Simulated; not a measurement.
SrN:
```yaml
crystal:
  lattice:
    - [0.00000, 2.83516, 2.83516]
    - [2.83516, 0.00000, 2.83516]
    - [2.83516, 2.83516, 0.00000]
  atoms:
    - { symbol: Sr, position: [0.00000, 0.00000, 0.00000] }
    - { symbol: N, position: [0.75000, 0.75000, 0.75000] }
```

Relaxed with PBEsol. Special points in fractions of this cell's reciprocal vectors: Γ (0.000, 0.000, 0.000); X (0.500, 0.000, 0.500); U (0.625, 0.250, 0.625); K (0.375, 0.375, 0.750); L (0.500, 0.500, 0.500); W (0.500, 0.250, 0.750).

Q: List the band energies nearest the Fermi level at these points for PBEsol (plane waves, PAW).

A: In eV from the Fermi level; about four levels below and three above (degenerate sets whole), none deeper than 8.9 eV; … stands for higher levels left out; points with the same levels are listed once.

```json
[
 {"k": "Γ", "below": "-0.65 -0.65 -0.65", "above": "2.50 …"},
 {"k": "X", "below": "-1.47", "above": "0.32 0.32 3.88"},
 {"k": "U", "below": "-1.02", "above": "0.02 0.13 3.90"},
 {"k": "L", "below": "-0.69 -0.30 -0.30", "above": "5.11 6.70 …"},
 {"k": "W", "below": "-0.65 -0.50", "above": "0.33 3.86 5.42"}
]
```

Space group F-43m (zinc blende). The start of the workflow was typed in or built on a structure type; neither database checked (COD, Materials Project) lists it. Whether it is the stable phase at ambient conditions was not checked. The cell was relaxed with PBEsol under the symmetry of its start. Without spin polarisation the phase comes out marginally unstable to shear (smallest elastic eigenvalue −1.4 GPa), too close to zero to settle the matter, since shear constants of metals depend on k-mesh and smearing. Its formation energy is positive at this level, so the cell may be metastable or incomplete. With an odd number of electrons in the cell and no spin polarisation, the count alone makes it a metal. No magnetic state was tried; the hole in the N 2p bands could spin-polarise and split these levels. Spin–orbit coupling is left out wherever it is not named.

Potentials: the earlier of the program's two PAW sets. The files were generated under PBE; for other functionals the program regenerates the frozen cores, and for LDA and PBEsol the local potential too.
